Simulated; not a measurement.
Cr:
```xyz
2
Lattice="2.9592 0.0000 0.0000 0.0000 2.9592 0.0000 0.0000 0.0000 2.9592" Properties=species:S:1:pos:R:3 pbc="T T T"
Cr     0.0000     0.0000     0.0000
Cr     1.4796     1.4796     1.4796
```
The run started spin-polarised and ended antiferromagnetic.

Relaxed with r²SCAN.

Problem. Map the electron localisation function on the plane through (0.000, 0.000, 0.000) spanned by u = [1, 0, 0] and v = [0, 1, 1] in lattice vectors, from DFT-r²SCAN with PAW potentials.

Solution. x is the fraction of u, y of v (the angle between them is 90°; rows are the nearest grid lines); atoms in the plane: Cr at (0.00, 0.00), Cr at (0.50, 0.50).
```
|99862002420026899|
|99862003430026899|
|88741013431014788|
|66420124442102466|
|22111223332211122|
|00112211111221100|
|22221111111112222|
|43210134443101234|
|43201367776310234|
|43101589998510134|
|42002689998620024|
|42002689998620024|
|43101589998510134|
|43201367776310234|
|43210134443101234|
|22221111111112222|
|00112211111221100|
|22111223332211122|
|66420124442102466|
|88741013431014788|
|99862003430026899|
|99862002420026899|
```
Scale: ten equal steps from 0.099 (start of '0') to 0.948 (end of '9'), in the order '0123456789'; x runs from 0.000 to 1.00, y from 0.000 (bottom) to 1.00 (top).

The density is the valence pseudo-density with augmentation charge, so density and ELF within about 1 Å of a nucleus are not all-electron values.

Space group Im-3m (bcc (W type)). The r²SCAN relaxation kept the symmetry of its start, as lowered by the spin order. The final state is antiferromagnetic, chosen from 4 collinear starts compared on coarse meshes (ties went to the first, and starts can fall back to one state), not a proven ground state. Textbook magnetic order: a spin-density-wave antiferromagnet. Other orbital occupations within this spin state were not tried. For itinerant 3d metals, meta-GGAs of the SCAN family and hybrids are commonly reported to give too large moments.

Potentials: the later of the program's two PAW sets.
